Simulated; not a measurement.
Ga$_{2}$O$_{3}$, in the lowest among the structures calculated here: C2/m (No. 12), mS20; a = 12.455 Å, b = 3.083 Å, c = 5.878 Å, α = 90.00°, β = 103.70°, γ = 90.00°; Ga 4i (0.090, 0.000, 0.795); Ga 4i (0.158, 0.500, 0.314); O 4i (0.163, 0.000, 0.109); O 4i (0.174, 0.000, 0.564); O 4i (0.496, 0.000, 0.257). Computed with PBE (plane waves to 420 eV, PAW, scalar-relativistic). Element references, the lowest calculated here: Ga (Cmce), O (C2/m, ferromagnetic, forced by one molecule a cell; α-O2 is antiferromagnetic); gases are represented by their molecular solids.

Total energies (eV/atom, σ → 0; comparable only within this code, potentials and settings):

| phase | E (eV/atom) |
|---|---|
| Ga2O3 (C2/m) | -1854.012 |
| Ga (Cmce) | -3783.021 |
| O (C2/m) | -564.981 |

Task: What is the formation energy of this C2/m form of Ga2O3 from the elements?

Result: E_f = -1854.012 − [2 × (-3783.021) + 3 × (-564.981)] / 5 = -1.81 eV/atom (-9.1 eV per formula unit).

Static energies, no anion corrections, no zero-point energy. Values are rounded to 0.01 eV/atom. The compounds carry no spin polarisation.
